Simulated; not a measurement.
**17O nuclear quadrupole resonance in SnO₂**

Cell: a computed structure from the Materials Project (it need not be an observed phase), whose atoms a relaxation with PBE at fixed cell left in place.

Space group P4_2/mnm (No. 136); a = 4.7648, c = 3.2075 Å.

| site | Wyckoff | site symmetry | x | y | z |
| --- | --- | --- | --- | --- | --- |
| Sn | 2a | m.mm | 0.5000 | 0.5000 | 0.5000 |
| O | 4f | m.2m | 0.1940 | 0.8060 | 0.5000 |

One atom of each set is listed.

The numbers come from a DFT calculation (PBE, plane waves and PAW, scalar-relativistic, 420 eV cutoff, Γ-centred 7×7×10 k-points, Fermi–Dirac smearing 0.01 eV).

17O: I = 5/2, Q = -25.58 mb (year-2017 value). Static lattice, zero field.

Question: The simulated lines lie at 1.02, 2.00 MHz. What are |C_Q|, η and |V_zz| at O?

Answer: For I = 5/2 and η = 0 the lines are 3|C_Q|/20 and twice that; η pulls their ratio below 2. Here |C_Q| = 6.68 MHz, η = 0.13 and |V_zz| = 10.81 × 10²¹ V/m². The calculation gives V_zz negative; the lines don't show the sign. The site has 3 Sn at 2.06–2.07 Å.

At O V_zz stands upright on the plane through its three neighbours (within 1°).

At this cell the PBE pressure is 7 GPa, so with PBE the cell would grow if it were relaxed. The entry's cell may itself be off. Without spin–orbit coupling (the program notes it for Sn) the gradients can shift by some per cent, and by up to a factor of two, as the program warns.

Cost: the run behind this (6 atoms in its input) took 30 s of wall time on one thread of Arm Neoverse N1, with a peak memory of 0.45 GiB. The command was `dft run input.yaml --threads 1 --pin off --max-ram 3072MiB --backend cpu --events-out ev --progress --plain --runs-dir out`. The host was shared, so the time is rough. The program was a development build.
